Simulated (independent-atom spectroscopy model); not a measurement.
**X-ray reflectivity of HfO₂ / Rh / Fe / Si**

Simulated: specular X-ray reflectivity by Parratt recursion with Névot-Croce roughness and Henke factors; no beam divergence or background; θ is the grazing angle of incidence, not 2θ. Photon energy 8047.8 eV; layers from the top.

```
layer  density (g/cm³)  thickness (nm)  roughness of its top (nm)
 HfO₂             9.29            5.97                       0.24
   Rh            12.01            5.45                       0.86
   Fe             7.48            7.49                       0.12
   Si             2.33       substrate                       0.85
```

(θ (°), log₁₀ R): (0.100, -0.01), (0.150, -0.02), (0.200, -0.03), (0.250, -0.05), (0.300, -0.06), (0.350, -0.09), (0.400, -0.17), (0.450, -0.42), (0.500, -1.07), (0.550, -1.97), (0.600, -2.40), (0.650, -1.58), (0.700, -1.46), (0.750, -1.67), (0.800, -2.20), (0.850, -2.73), (0.900, -2.58), (0.950, -2.59), (1.000, -2.71), (1.050, -2.70), (1.100, -2.71), (1.150, -2.95), (1.200, -3.72), (1.250, -4.21), (1.300, -3.26), (1.350, -3.03), (1.400, -3.06), (1.450, -3.22), (1.500, -3.46), (1.550, -3.78), (1.600, -4.21), (1.650, -4.17), (1.700, -3.78), (1.750, -3.58), (1.800, -3.58), (1.850, -3.76), (1.900, -4.16), (1.950, -4.89), (2.000, -4.78), (2.050, -4.27)

The reflectivity stays below one half from 0.45° on. Away from its ends the grid shows 5 minima deeper than 0.02 in log₁₀ R, and log₁₀ R is -4.3 at 2.05°.
